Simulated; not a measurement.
A starting guess for C:

```yaml
crystal:
  lattice:
    - [4.54450, 1.24800, 0.00000]
    - [-4.54450, 1.24800, 0.00000]
    - [-0.49731, 0.00000, 4.07376]
  atoms:
    - { symbol: C, position: [0.44432, 0.55568, 0.12674] }
    - { symbol: C, position: [0.22285, 0.77714, 0.58097] }
    - { symbol: C, position: [0.28731, 0.71269, 0.94044] }
    - { symbol: C, position: [0.05902, 0.94098, 0.65259] }
    - { symbol: C, position: [0.55568, 0.44432, 0.87326] }
    - { symbol: C, position: [0.77714, 0.22285, 0.41903] }
    - { symbol: C, position: [0.71269, 0.28731, 0.05956] }
    - { symbol: C, position: [0.94098, 0.05902, 0.34741] }
```

Question: What pressure and largest force component does the unnamed program at the PBEsol level (PAW) find here?

Answer: 6.4 GPa and 2.78 eV/Å.

Question: Cell and atoms are relaxed under the start's symmetry. What changes?

Answer: The volume grows by 1.8 % and the energy changes by -28 meV/atom; space group C2/m. Structure at the end of this first relaxation, on a 10×10×6 k-mesh:
```yaml
crystal:
  lattice:
    - [4.57039, 1.25538, -0.00057]
    - [-4.57039, 1.25538, 0.00057]
    - [-0.50065, 0.00000, 4.09803]
  atoms:
    - { symbol: C, position: [0.44278, 0.55722, 0.12060] }
    - { symbol: C, position: [0.22861, 0.77139, 0.58528] }
    - { symbol: C, position: [0.28577, 0.71423, 0.94071] }
    - { symbol: C, position: [0.05819, 0.94181, 0.65349] }
    - { symbol: C, position: [0.55722, 0.44278, 0.87940] }
    - { symbol: C, position: [0.77139, 0.22861, 0.41472] }
    - { symbol: C, position: [0.71423, 0.28577, 0.05929] }
    - { symbol: C, position: [0.94181, 0.05819, 0.34651] }
```

The start of the workflow was typed in or built on a structure type; the Crystallography Open Database copy checked does not list it. It is not the phase usual at ambient conditions (space group No. 194, 227). The cell was relaxed with PBEsol under the symmetry of its start; whether a distortion lowers the energy is not shown.

Potentials: the earlier of the program's two PAW sets. The files were generated under PBE; for other functionals the program regenerates the frozen cores, and for LDA and PBEsol the local potential too.
